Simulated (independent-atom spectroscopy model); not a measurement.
**Nd₃GaO₆: electron backscattering and penetration**

Material: Nd₃GaO₆, density 6.663 g/cm³ (from a DFT-relaxed cell). Simulated by single-scattering Monte Carlo in a thick homogeneous target (6000 tracks per energy, so values carry statistical noise): Dirac partial-wave elastic cross sections of free atoms and continuous slowing down by the Joy-Luo formula, without straggling or secondary electrons. Tracks are followed down to 3 % of the beam energy or 100 eV, whichever is larger.

Beam tilt 30° from the normal.

| beam (keV) | backscatter coefficient | mean exit energy / beam energy | depth holding 99 % of tracks (nm) | median deposition depth (nm) | radius holding 90 % of exits (nm) |
| --- | --- | --- | --- | --- | --- |
| 5 | 0.38 | 0.73 | 160 | 44 | 84 |
| 30 | 0.42 | 0.75 | 2700 | 780 | 1500 |
| 50 | 0.42 | 0.75 | 6200 | 1800 | 3400 |

Run: 3.0 s of CPU time on 1 thread of Intel(R) Xeon(R) Processor @ 2.60GHz (shared host), peak memory 0.87 GiB.
